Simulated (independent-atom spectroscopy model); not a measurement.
## X-ray reflectivity of Co / GaAs / Si

Model calculation of the specular X-ray reflectivity by Parratt recursion with Névot-Croce roughness and Henke factors; no beam divergence or background; θ is the grazing angle of incidence, not 2θ. Photon energy 17479.3 eV; layers from the top.

```csv
layer,density (g/cm³),thickness (nm),roughness of its top (nm)
Co,8.56,2.81,0.68
GaAs,4.75,31.1,0.67
Si,2.33,substrate,0.13
```

| θ (°) | log₁₀ R |
| --- | --- |
| 0.06 | -0.01 |
| 0.07 | -0.02 |
| 0.08 | -0.02 |
| 0.09 | -0.03 |
| 0.1 | -0.03 |
| 0.11 | -0.04 |
| 0.12 | -0.05 |
| 0.13 | -0.08 |
| 0.14 | -0.20 |
| 0.15 | -0.57 |
| 0.16 | -0.51 |
| 0.17 | -0.67 |
| 0.18 | -0.98 |
| 0.19 | -0.94 |
| 0.2 | -0.88 |
| 0.21 | -1.02 |
| 0.22 | -1.28 |
| 0.23 | -1.35 |
| 0.24 | -1.25 |
| 0.25 | -1.25 |
| 0.26 | -1.39 |
| 0.27 | -1.61 |
| 0.28 | -1.70 |
| 0.29 | -1.61 |
| 0.3 | -1.58 |
| 0.31 | -1.67 |
| 0.32 | -1.87 |
| 0.33 | -2.04 |
| 0.34 | -2.00 |
| 0.35 | -1.92 |
| 0.36 | -1.94 |
| 0.37 | -2.08 |
| 0.38 | -2.30 |
| 0.39 | -2.41 |
| 0.4 | -2.33 |
| 0.41 | -2.26 |
| 0.42 | -2.32 |
| 0.43 | -2.50 |
| 0.44 | -2.74 |
| 0.45 | -2.81 |
| 0.46 | -2.69 |
| 0.47 | -2.63 |
| 0.48 | -2.71 |
| 0.49 | -2.94 |
| 0.5 | -3.23 |
| 0.51 | -3.26 |
| 0.52 | -3.09 |
| 0.53 | -3.03 |
| 0.54 | -3.13 |
| 0.55 | -3.42 |

The reflectivity stays below one half from 0.15° on. Away from its ends the grid shows 8 minima deeper than 0.02 in log₁₀ R, and log₁₀ R is -3.4 at 0.55°.
